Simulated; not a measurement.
## ZrPbO$_{3}$: how the k-point mesh moves the results

Level of theory: DFT PBE, scalar-relativistic, plane waves, PAW.

```
Zr Pb O
1.0
     4.18284    0.03898    0.03125
     0.05006    2.94059    3.03191
    -0.00548   -2.94315    3.03446
Zr Pb O
1 1 3
Direct
  0.50393 0.43666 0.48905
  0.97336 0.98708 0.98636
  0.47370 0.44625 0.92768
  0.48296 0.96916 0.45900
  0.98880 0.46154 0.46389
```

```json
{
  "plane-wave cutoff": "420 eV",
  "occupation rule": "Gaussian smearing, 0.02 eV",
  "spin treatment": "unpolarised"
}
```

The atoms stay fixed while the k-point mesh is varied. ΔE is the energy extrapolated to zero smearing, less that of the reference run (6×6×6). The cell was strained and its atoms displaced at random, so that forces don't vanish. The meshes are Γ-centred. Spin–orbit coupling is left out. Pressure is positive in compression.

Times are rough; the reference took 21 s on 1 thread of Arm Neoverse V1 (shared host), peak memory 0.45 GiB.

```csv
mesh,ΔE (meV/atom),P (GPa),largest change of a force component (eV/Å),gap on mesh (eV),irreducible points,wall time (s)
1×1×1,1574,15.76,15.199,3.556,1,0.88
2×2×2,89.7,4.73,1.156,2.180,8,1.5
4×4×4,?,?,?,?,?,?
6×6×6,0.00,3.43,0.000,2.250,112,21
```

**Question.** Fill in the withheld rows.

**Answer.** The withheld rows:

```json
{"mesh": "4×4×4", "ΔE (meV/atom)": "1.26", "P (GPa)": "3.46", "largest change of a force component (eV/Å)": "0.029", "gap on mesh (eV)": "2.247", "irreducible points": "36", "wall time (s)": "6.8"}
```